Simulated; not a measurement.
# Structure search for LaAgSO

Theory: DFT PBE, scalar-relativistic, plane waves, PAW. Settings: cutoff 420 eV, Γ-centred meshes spaced at most about 0.3 Å⁻¹ (2π included), Gaussian smearing. No spin polarisation.

Formation energies are uncorrected and refer to the elements' standard structures at the same level (O₂ as a molecule).

Temperature and zero-point effects are left out. Larger cells and other orderings weren't all tried, so the list isn't exhaustive. Kohn–Sham gaps at this level usually fall short of measured ones. The reference form of S is held partly by dispersion forces, which this level lacks.

Invented guesses and database cells were relaxed alike, and ends that match in structure were merged. ΔE counts from the first row. Coordination counts O or S atoms around Ag and La (for each partner element, those within 1.25 times its shortest distance or 1.15 times the sum of covalent radii, where it is the nearest in units of that sum or under 1.3; a plus sign parts groups by distance over the sum of covalent radii). The ends were matched against large subsets of the Crystallography Open Database and the Materials Project, so a missing match doesn't prove that a structure is unreported.

```csv
#,reached from,type and space group,atoms,Å³/atom,coordination,ΔE (meV/atom),gap on mesh (eV),in databases
1,a cell as deposited in COD,P4/nmm (No. 129),8,19.0,"La 4+4+1, Ag 4",0,1.33,COD
2,CeZnPO type (R-3m),R-3m (No. 166),8,19.6,"La 7, Ag 4",18,1.57,-
3,HfTaCN type (R3m),R3m (No. 160),4,19.9,"La 3+4, Ag 3",208,0.98,-
```

The lowest: Space group P4/nmm (No. 129), tetragonal, a = 4.089 Å, c = 9.104 Å. Around La lie 4 O at 2.39 Å, 4 S at 3.29 Å, 4 La at 3.80 Å, 4 Ag at 3.90 Å and 1 S at 4.03 Å; around Ag lie 4 S at 2.69 Å and 4 Ag at 2.89 Å; around S lie 4 Ag at 2.69 Å and 4 La at 3.29 Å; O is surrounded by 4 La at 2.39 Å. Its energy over the elements is −1.996 eV/atom. It is a structure that the Crystallography Open Database (COD) lists.

```
La Ag S O
1.0
     4.08897    0.00000    0.00000
     0.00000    4.08897    0.00000
     0.00000    0.00000    9.10416
La Ag S O
2 2 2 2
Direct
  0.50000 0.00000 0.13518
  0.00000 0.50000 0.86482
  0.00000 0.00000 0.50000
  0.50000 0.50000 0.50000
  0.50000 0.00000 0.69254
  0.00000 0.50000 0.30746
  0.00000 0.00000 0.00000
  0.50000 0.50000 0.00000
```

The second: Space group R-3m (No. 166), trigonal, a = 4.135 Å, c = 31.812 Å. La is surrounded by 4 O at 2.37–2.47 Å, 3 S at 3.05 Å and 3 Ag at 3.77 Å; Ag is surrounded by 3 S at 2.60 Å, 1 S at 2.77 Å, 3 Ag at 2.96 Å, 1 O at 3.56 Å and 3 La at 3.77 Å; S is surrounded by 3 Ag at 2.60 Å, 1 Ag at 2.77 Å and 3 La at 3.05 Å; around O lie 4 La at 2.37–2.47 Å. Counting O or S atoms around Ag and La, the first has La 4+4+1, Ag 4 and the second has La 7, Ag 4. Cells relaxed within their symmetry can be saddle points.

```yaml
crystal:
  lattice:
    - [2.06766, 1.19376, 10.60409]
    - [-2.06766, 1.19376, 10.60409]
    - [0.00000, -2.38753, 10.60409]
  atoms:
    - { symbol: La, position: [0.61931, 0.61931, 0.61931] }
    - { symbol: La, position: [0.38068, 0.38068, 0.38068] }
    - { symbol: Ag, position: [0.19412, 0.19412, 0.19412] }
    - { symbol: Ag, position: [0.80588, 0.80588, 0.80588] }
    - { symbol: S, position: [0.10697, 0.10697, 0.10697] }
    - { symbol: S, position: [0.89303, 0.89303, 0.89303] }
    - { symbol: O, position: [0.69397, 0.69397, 0.69397] }
    - { symbol: O, position: [0.30603, 0.30603, 0.30603] }
```

Some types were kept out of the candidates beforehand, so the set may lack a known form.
